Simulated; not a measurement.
Input:

Input:
```yaml
crystal:
  lattice:
    - [2.8765354689, 0.0, 0.0]
    - [-1.4382677345, 2.491152791, 0.0]
    - [0.0, 0.0, 37.0]
  periodic: [true, true, false]
  atoms:
    - { symbol: O, position: [0.0, 0.0, 0.4299809165] }
    - { symbol: Mo, position: [0.6666666667, 0.3333333333, 0.4628384098] }
    - { symbol: C, position: [0.0, 0.0, 0.5] }
    - { symbol: Mo, position: [0.3333333333, 0.6666666667, 0.5371615902] }
    - { symbol: O, position: [0.0, 0.0, 0.5700190835] }
kpoints:
  mp_grid: { grid: [24, 24, 1] }
basis: { xc_grid: 2 }
hamiltonian:
  xc: pbe
  pseudopotentials: { kind: paw }
scf:
  occupations: { method: gaussian, width: 0.05 }
relax:
  f_tol: 0.002
  max_steps: 80
  cell: { stress_2d_tol: 0.01 }
output:
  eigenvalues: true
```

Output (shortened):

```
Pseudopotential: O, paw, valence charge 6
Pseudopotential: Mo, paw, valence charge 14
Pseudopotential: C, paw, valence charge 4
Functional definition: PBE
Crystal: 5 atoms, lattice volume = 265.138 Å³
Basis set: ecut = 420 eV, 5187 PW (Γ), exchange–correlation on 40×40×500 points (8 copies of the dense FFT grid, shifted against one another)
Bands: 27, of which v1, the nominal top of the filled ones, is band 22 counted from 1 (21 counted from 0)
Symmetry: 12 space group operations
Space group: P-3m1 (ITA 164), of the structure as read, at distance tolerance 6.4e-5 Å
k-points: 61 of 576
SCF iter   1: F=—  HF=-11298.437744 eV  |F-HF|=—  |Δ(HF+E_count)|=         —  Δρ=6.62e-3  dr2=9.53e-2  ethr=1.77e-3  ⟨swp⟩=18.7  Hψ=14548  notcnv=0
preconditioner: auto → LDOS
SCF iter   2: F=—  HF=-11298.455072 eV  |F-HF|=—  |Δ(HF+E_count)|=   1.73e-2  Δρ=4.45e-3  dr2=1.81e-1  ethr=2.17e-4  ⟨swp⟩=4.3  Hψ=4755  notcnv=0  defer=52
SCF iter   3: F=—  HF=-11298.433912 eV  |F-HF|=—  |Δ(HF+E_count)|=   2.12e-2  Δρ=1.16e-3  dr2=6.11e-3  ethr=2.17e-4  ⟨swp⟩=3.3  Hψ=3062  notcnv=0  defer=52
SCF iter   4: F=—  HF=-11298.433377 eV  |F-HF|=—  |Δ(HF+E_count)|=   5.36e-4  Δρ=2.58e-4  dr2=1.83e-4  ethr=1.39e-5  ⟨swp⟩=3.8  Hψ=3955  notcnv=0  defer=51
SCF iter   5: F=—  HF=-11298.433417 eV  |F-HF|=—  |Δ(HF+E_count)|=   4.04e-5  Δρ=1.01e-4  dr2=2.74e-5  ethr=4.15e-7  ⟨swp⟩=3.8  Hψ=4218  notcnv=0  defer=51
SCF iter   6: F=—  HF=-11298.433427 eV  |F-HF|=—  |Δ(HF+E_count)|=   9.76e-6  Δρ=2.49e-5  dr2=1.11e-6  ethr=6.23e-8  ⟨swp⟩=3.4  Hψ=3383  notcnv=0  defer=51
SCF iter   7: F=—  HF=-11298.433430 eV  |F-HF|=—  |Δ(HF+E_count)|=   3.54e-6  Δρ=1.06e-5  dr2=1.97e-7  ethr=2.53e-9  ⟨swp⟩=3.4  Hψ=3960  notcnv=0  defer=51
SCF iter   8: F=-11298.433431 eV  HF=-11298.433431 eV  |F-HF|=1.35e-7  |Δ(HF+E_count)|=   6.37e-7  Δρ=2.62e-6  dr2=6.11e-9  ethr=2.27e-10  ⟨swp⟩=17.1  Hψ=11648  notcnv=0
SCF 1 converged in 8 iterations: F = -11298.433431 eV  dr2 = 6.11e-9
relax step   1: F+E_penalty+E_count = -11298.43343116 eV  Δ(F+E_penalty+E_count) = +0.000e0 eV  max|allowed force component| = 4.304e-2 eV/Å  Δτ_max = 0.0000 Å  P = +0.032 N/m  Ω = 265.138 Å³  fix = [c, alpha, beta]  reactions: c +0.000 N/m  (8 SCF iters, dr2 …
Crystal: 5 atoms, lattice volume = 265.358 Å³
iter 1 solved again at ethr=1.94e-7 eV; its pass at ethr=3.10e-3 eV (dr2=8.55e-5 eV) is discarded
SCF iter   1: F=—  HF=-11298.433277 eV  |F-HF|=—  |Δ(HF+E_count)|=         —  Δρ=2.83e-4  dr2=8.57e-5  ethr=1.94e-7  ⟨swp⟩=5.0  Hψ=16082  notcnv=0
preconditioner: auto → LDOS
SCF iter   2: F=—  HF=-11298.433315 eV  |F-HF|=—  |Δ(HF+E_count)|=   3.74e-5  Δρ=7.96e-5  dr2=2.61e-5  ethr=1.94e-7  ⟨swp⟩=3.0  Hψ=3375  notcnv=0
SCF iter   3: F=—  HF=-11298.433310 eV  |F-HF|=—  |Δ(HF+E_count)|=   4.71e-6  Δρ=3.67e-5  dr2=1.08e-5  ethr=5.94e-8  ⟨swp⟩=3.6  Hψ=3870  notcnv=0
SCF iter   4: F=—  HF=-11298.433309 eV  |F-HF|=—  |Δ(HF+E_count)|=   9.29e-7  Δρ=1.44e-5  dr2=5.28e-7  ethr=2.45e-8  ⟨swp⟩=3.1  Hψ=3104  notcnv=0
SCF iter   5: F=-11298.433309 eV  HF=-11298.433309 eV  |F-HF|=1.71e-7  |Δ(HF+E_count)|=   1.50e-8  Δρ=3.42e-6  dr2=1.81e-8  ethr=2.63e-10  ⟨swp⟩=12.5  Hψ=11404  notcnv=0
SCF 2 converged in 5 iterations: F = -11298.433309 eV  dr2 = 1.81e-8
relax step   2: F+E_penalty+E_count = -11298.43330937 eV  Δ(F+E_penalty+E_count) = +1.218e-4 eV  max|allowed force component| = 1.224e-2 eV/Å  Δτ_max = 0.0031 Å  P = -0.081 N/m  Ω = 265.358 Å³  energy of the carried Pulay correction = -1.537e-4 eV  fix = [c, …
Crystal: 5 atoms, lattice volume = 265.218 Å³
iter 1 solved again at ethr=3.80e-8 eV; its pass at ethr=3.10e-3 eV (dr2=1.67e-5 eV) is discarded
SCF iter   1: F=—  HF=-11298.433445 eV  |F-HF|=—  |Δ(HF+E_count)|=         —  Δρ=1.26e-4  dr2=1.69e-5  ethr=3.80e-8  ⟨swp⟩=5.2  Hψ=16566  notcnv=0
preconditioner: auto → LDOS
SCF iter   2: F=—  HF=-11298.433475 eV  |F-HF|=—  |Δ(HF+E_count)|=   3.09e-5  Δρ=4.89e-5  dr2=1.06e-5  ethr=3.80e-8  ⟨swp⟩=3.6  Hψ=3840  notcnv=0
SCF iter   3: F=—  HF=-11298.433483 eV  |F-HF|=—  |Δ(HF+E_count)|=   7.33e-6  Δρ=2.95e-5  dr2=4.92e-6  ethr=2.41e-8  ⟨swp⟩=3.3  Hψ=3518  notcnv=0
SCF iter   4: F=—  HF=-11298.433445 eV  |F-HF|=—  |Δ(HF+E_count)|=   3.74e-5  Δρ=9.21e-6  dr2=3.99e-7  ethr=1.12e-8  ⟨swp⟩=2.6  Hψ=2457  notcnv=0
SCF iter   5: F=-11298.433445 eV  HF=-11298.433445 eV  |F-HF|=6.34e-8  |Δ(HF+E_count)|=   9.90e-9  Δρ=1.83e-6  dr2=5.23e-9  ethr=2.13e-11  ⟨swp⟩=10.7  Hψ=13621  notcnv=0
SCF 3 converged in 5 iterations: F = -11298.433445 eV  dr2 = 5.23e-9
relax step   3: F+E_penalty+E_count = -11298.43344545 eV  Δ(F+E_penalty+E_count) = -1.361e-4 eV  max|allowed force component| = 5.808e-4 eV/Å  Δτ_max = 0.0017 Å  P = +0.001 N/m  Ω = 265.218 Å³  energy of the carried Pulay correction = -5.620e-5 eV  fix = [c, …
Crystal: 5 atoms, lattice volume = 265.218 Å³
iter 1 solved again at ethr=1.49e-7 eV; its pass at ethr=3.10e-3 eV (dr2=6.56e-5 eV) is discarded
SCF iter   1: F=—  HF=-11298.433504 eV  |F-HF|=—  |Δ(HF+E_count)|=         —  Δρ=2.35e-6  dr2=8.44e-9  ethr=1.49e-7  ⟨swp⟩=7.6  Hψ=24152  notcnv=0
preconditioner: auto → LDOS
SCF iter   2: F=—  HF=-11298.433501 eV  |F-HF|=—  |Δ(HF+E_count)|=   3.11e-6  Δρ=2.32e-6  dr2=1.36e-8  ethr=1.92e-11  ⟨swp⟩=6.7  Hψ=7521  notcnv=0
SCF iter   3: F=—  HF=-11298.433501 eV  |F-HF|=—  |Δ(HF+E_count)|=   2.06e-9  Δρ=6.86e-7  dr2=1.29e-9  ethr=1.92e-11  ⟨swp⟩=3.4  Hψ=3487  notcnv=0
SCF iter   4: F=—  HF=-11298.433501 eV  |F-HF|=—  |Δ(HF+E_count)|=   1.45e-9  Δρ=3.16e-7  dr2=2.99e-10  ethr=2.93e-12  ⟨swp⟩=3.6  Hψ=3547  notcnv=0
SCF iter   5: F=—  HF=-11298.433501 eV  |F-HF|=—  |Δ(HF+E_count)|=  7.73e-10  Δρ=1.20e-7  dr2=3.30e-11  ethr=6.80e-13 (applied; sched 1.00e-12)  ⟨swp⟩=3.3  Hψ=3197  notcnv=0
SCF iter   6: F=—  HF=-11298.433501 eV  |F-HF|=—  |Δ(HF+E_count)|=  4.91e-11  Δρ=3.25e-8  dr2=5.35e-12  ethr=7.50e-14 (applied; sched 1.00e-12)  ⟨swp⟩=3.4  Hψ=3947  notcnv=0
SCF iter   7: F=-11298.433501 eV  HF=-11298.433501 eV  |F-HF|=1.02e-10  |Δ(HF+E_count)|=  8.19e-11  Δρ=9.87e-9  dr2=2.27e-13  ethr=1.00e-12  ⟨swp⟩=9.8  Hψ=13194  notcnv=0
SCF 4 converged in 7 iterations: F = -11298.433501 eV  dr2 = 2.27e-13
relax step   4: F+E_penalty+E_count = -11298.43350085 eV  Δ(F+E_penalty+E_count) = -5.540e-5 eV  max|allowed force component| = 6.236e-4 eV/Å  Δτ_max = 0.0000 Å  P = +0.003 N/m  Ω = 265.218 Å³  fix = [c, alpha, beta]  reactions: c +0.000 N/m  stress off …
basis re-selected at this cell: Δ(F+E_penalty+E_count) = -5.540e-5 eV, ΔP = +0.001 N/m vs the last step
the relaxation is at rest under the 12 symmetry operations that the run kept from its start: a minimum is not shown …
SCF converged after 7 iterations
Free energy (F): -11298.433501 eV
Harris-Foulkes:  -11298.433501 eV  (|F-HF|=1.02e-10)
Internal energy: -11298.431658 eV  (E = F + TS)
E sigma→0 (E₀):  -11298.432580 eV
Entropy (-TS):   -0.001842 eV (-0.368 meV/atom)
Fermi energy:    -7.343963 eV
--- Per-component energies (eV) ---
  E_band       = -1177.401779
  E_kinetic    = 1320.933299
  E_local      = -177781.287164  (includes V_loc(G=0)·N_el)
  E_nonlocal   = 404.328119
  E_hartree    = 87973.934101
  E_xc         = -563.361301
  E_vxc        = -706.997892  (∫ρ·V_xc dr)
  E_paw        = -6815.095731  (= ΣΔE_a)
  E_vpaw       = -362.251354  (= ΣTr[D̂ρ^β])
  E_aug_tail   = 0.004939  (compensation charges beyond the density's cutoff)
  E_ewald      = 84162.112079
  E_smearing   = -0.001842  (= −TS)
  E_closure    =  0.000000  (closes the sum)
  Σ components = -11298.433501   (vs F -11298.433501, Δ=0.00e0)
  [band-id]    e_kinetic+e_local+e_nonlocal+2·e_hartree+e_vxc+e_vpaw+e_augmentation_tail = -1177.401849   (vs E_band -1177.401779, Δ=-6.98e-5)
--- Forces (eV/Å), atoms counted from 1 ---
  atom   1  O      0.00000000     0.00000000     0.00052322
  atom   2  Mo     0.00000000     0.00000000    -0.00062361
  atom   3  C      0.00000000     0.00000000     0.00000000
  atom   4  Mo     0.00000000     0.00000000     0.00062361
  atom   5  O      0.00000000     0.00000000    -0.00052322
  max |Σ_I F_I| component: 5.09e-17 eV/Å
--- 2D stress c σ (N/m, compression-positive) ---
        0.002780       0.000000       0.000000
        0.000000       0.002780       0.000000
        0.000000       0.000000       0.000000
  P = ½ c Tr σ = 0.0028 N/m
--- Band table (eV; the first three rows and the last of 61) ---
  k-point 0: bands = ["-68.9929", "-68.9658", "-43.2958", "-43.0157", "-42.6134", "-42.6134", "-42.5989", "-42.5989", "-26.0024", "-25.8932", "-19.5362", "-14.5177", "-12.6260", "-11.8450", "-11.8450", "-11.7106", "-11.7106", "-10.0008", "-10.0008", …
  k-point 1: bands = ["-68.9905", "-68.9636", "-43.2912", "-43.0137", "-42.6310", "-42.6178", "-42.6165", "-42.6021", "-25.9893", "-25.8842", "-19.5251", "-14.4781", "-12.6263", "-11.8622", "-11.8137", "-11.7614", "-11.6946", "-10.0621", "-10.0486", …
  k-point 2: bands = ["-68.9837", "-68.9574", "-43.2777", "-43.0081", "-42.6821", "-42.6674", "-42.6304", "-42.6116", "-25.9517", "-25.8585", "-19.4920", "-14.3643", "-12.6462", "-11.8967", "-11.8892", "-11.7246", "-11.6494", "-10.2442", "-10.1773", …
  k-point 60: bands = ["-68.8297", "-68.8297", "-43.3893", "-43.3192", "-43.2393", "-43.2393", "-42.9020", "-42.9020", "-25.4261", "-25.4134", "-18.2482", "-13.9851", "-13.9851", "-12.7168", "-12.1359", "-12.1359", "-11.1795", "-10.8931", "-10.8931", …
--- Relaxed structure (3 steps of the walk, 3 accepted, 1 SCFs on fresh bases) ---
  F+E_penalty+E_count = -11298.43350085 eV   max|allowed force component| = 6.236e-4 eV/Å   (the final SCF, on the basis selected at the relaxed cell)
  cell:  # Å, volume = 265.2183 Å³
    - [2.8769712727586594, 2.887196710499727e-11, 1.1186027277861726e-130]
    - [-1.4384856364043335, 2.4915302081526125, -1.4908298247777714e-130]
    - [1.4388246338549723e-129, -1.383558374147482e-129, 37.0]
  atoms:
    - { symbol: O, position: [0.0, 0.0, 0.4300195159757973] }
    - { symbol: Mo, position: [0.6666666666666667, 0.33333333333333326, 0.46288687270834666] }
    - { symbol: C, position: [0.0, 0.0, 0.49999999999999994] }
    - { symbol: Mo, position: [0.33333333333333326, 0.6666666666666666, 0.5371131272916533] }
    - { symbol: O, position: [0.0, 0.0, 0.5699804840242025] }
```

Cost: roughly 120 core-seconds on shared cores.

The layer was typed in or built on a layer type; whether it exists free-standing was not checked. Symmetry was held in the PBE relaxation; its stability against distortions is not shown here. No spin polarisation was allowed. No Hubbard U is applied. Scalar-relativistic: spin–orbit coupling is off unless named, which matters more the heavier the elements.

Potentials: the later of the program's two PAW sets.

The program is a plane-wave DFT code.
